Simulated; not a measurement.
# What settings do to one calculation: K started on a Zn site next to a P vacancy in chalcopyrite ZnGeP2, 15 atoms, charge 0

unnamed code (PAW, plane waves), atoms fixed. The base input:

```yaml
crystal:
  lattice:
    - [5.424133, -0.000044, -0.000015]
    - [-0.000044, 5.424133, -0.000015]
    - [-0.000030, -0.000030, 10.708528]
  atoms:
    - { symbol: Zn, position: [0.010891, 0.976888, 0.000611] }
    - { symbol: Zn, position: [0.973233, 0.499923, 0.256414] }
    - { symbol: Zn, position: [0.493273, 0.005495, 0.749280], spin: 0.286 }
    - { symbol: Ge, position: [0.007675, 0.978278, 0.498178], spin: 0.286 }
    - { symbol: Ge, position: [0.493798, 0.986316, 0.250820] }
    - { symbol: Ge, position: [0.516593, 0.494282, 0.001401] }
    - { symbol: Ge, position: [0.987677, 0.491147, 0.750157], spin: 0.286 }
    - { symbol: P, position: [0.250079, 0.268981, 0.115710] }
    - { symbol: P, position: [0.753840, 0.745861, 0.110668] }
    - { symbol: P, position: [0.750273, 0.219023, 0.371869], spin: 0.286 }
    - { symbol: P, position: [0.222710, 0.758211, 0.379224], spin: 0.286 }
    - { symbol: P, position: [0.263953, 0.751876, 0.878847] }
    - { symbol: P, position: [0.759377, 0.760289, 0.633570], spin: 0.286 }
    - { symbol: P, position: [0.751234, 0.247084, 0.871023] }
    - { symbol: K, position: [0.509211, 0.488179, 0.507346], spin: 0.286 }
  symmetry: { detect: false }
kpoints:
  mp_grid: { grid: [1, 1, 1], shift: [0.25, 0.25, 0.25] }
hamiltonian:
  xc: pbesol
magnetization:
  spin_polarized: true
scf:
  occupations: { method: fermi_dirac, width: 0.01 }
output:
  forces: true
  eigenvalues: true
  stress: true
  populations: true
  write_density: true
  write_potential: true
  elf: true
  volumetric_format: npy
```

Command:

```sh
dft run in.yaml --threads 2 --pin off --max-ram 20900MiB --runs-dir r --events-out ev --progress --plain
```

It converged in 18 iterations and 7.2 s of wall time on 2 threads of an EPYC 7R13 processor, on a host shared with other runs; peak host memory 0.86 GiB; largest force component 2.99 eV/Å, pressure 4.86 GPa. The cutoff was the default, 420 eV. The base isn't a converged reference: it has few k points, and its atoms are unrelaxed. Each run below changes the keys shown and caps the iterations.

```
run                                                      changed     ending  iterations  free energy less the base (meV per atom)  rms change of forces (eV/Å)  change of pressure (GPa)  wall time (s, shared host)
  1                                 max_iter 70, total_charge -1  converged          17                                other zero                        0.301                     -0.03                       7 CPU
  2                    xc_grid 1 (2 is the default), max_iter 80  converged          18                                       0.0                        0.000                      0.00                     5.1 CPU
  3  occupations cold, xc_grid 2 (2 is the default), max_iter 80  converged          18                                       0.0                        0.000                      0.00                     6.1 CPU
  4                    xc_grid 2 (2 is the default), max_iter 80  converged          18                                       0.0                        0.000                      0.00                     5.5 CPU
  5                mixing algorithm linear, xc pbe0, max_iter 60    refused           –                                         –                            –                         –                           –
  6                                    width 0.2 eV, max_iter 70  converged          20                                     -19.9                        0.198                      0.25                     7.9 CPU
```

«Other zero»: another functional, charge or dispersion term moves the zero of energy, so the difference says nothing of accuracy.

Problem. Which changes leave the result alone, and which of the same physical model moves the forces most?

Solution. The forces move by under 0.002 eV/Å in runs 2, 3, 4. Run 6 (width 0.2 eV, max_iter 70) moves them most among the runs with the same functional, charge and dispersion term, by 0.198 eV/Å.

Problem. Why did some runs give no result?

Solution. - run 5: YAML parse error: error: line 32 column 24: unknown variant `linear`, expected one of auto, anderson, broyden, msr1
